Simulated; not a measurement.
Cs₂Se (anti-fluorite, Fm-3m) under volume change, plane-wave PAW LDA, scaled uniformly.

```json
[
 {"V (Å³/atom)": "40.681", "E − E(relaxed) (meV/atom)": "21.9", "P (GPa)": "1.90", "gap on the k-mesh (eV)": "1.87"},
 {"V (Å³/atom)": "42.022", "E − E(relaxed) (meV/atom)": "9.2", "P (GPa)": "1.16", "gap on the k-mesh (eV)": "1.82"},
 {"V (Å³/atom)": "43.364", "E − E(relaxed) (meV/atom)": "2.2", "P (GPa)": "0.53", "gap on the k-mesh (eV)": "1.77"},
 {"V (Å³/atom)": "44.705", "E − E(relaxed) (meV/atom)": "0.0", "P (GPa)": "0.00", "gap on the k-mesh (eV)": "1.72"},
 {"V (Å³/atom)": "46.046", "E − E(relaxed) (meV/atom)": "1.9", "P (GPa)": "-0.45", "gap on the k-mesh (eV)": "1.68"},
 {"V (Å³/atom)": "47.387", "E − E(relaxed) (meV/atom)": "7.3", "P (GPa)": "-0.83", "gap on the k-mesh (eV)": "1.63"},
 {"V (Å³/atom)": "48.728", "E − E(relaxed) (meV/atom)": "15.7", "P (GPa)": "-1.16", "gap on the k-mesh (eV)": "1.59"}
]
```

Question: What does a third-order Birch–Murnaghan fit give for V₀, B₀ and B′?

Answer: V₀ = 44.71 Å³/atom, B₀ = 16.3 GPa, B′ = 4.5.

Question: How does the gap respond to pressure near equilibrium?

Answer: dE_g/d ln V ≈ -1.6 eV, so dE_g/dP = −(dE_g/d ln V)/B₀ ≈ 97 meV/GPa (for the gap sampled on this mesh).

The workflow started from a Materials Project entry (that database holds measured and hypothetical structures alike); the Crystallography Open Database copy checked does not list it. Its standing as an ambient phase is unchecked. The cell was relaxed with LDA under the symmetry of its start; phonons on a q-mesh show no instability. Spin–orbit coupling is left out wherever it is not named.

Potentials: the later of the program's two PAW sets.
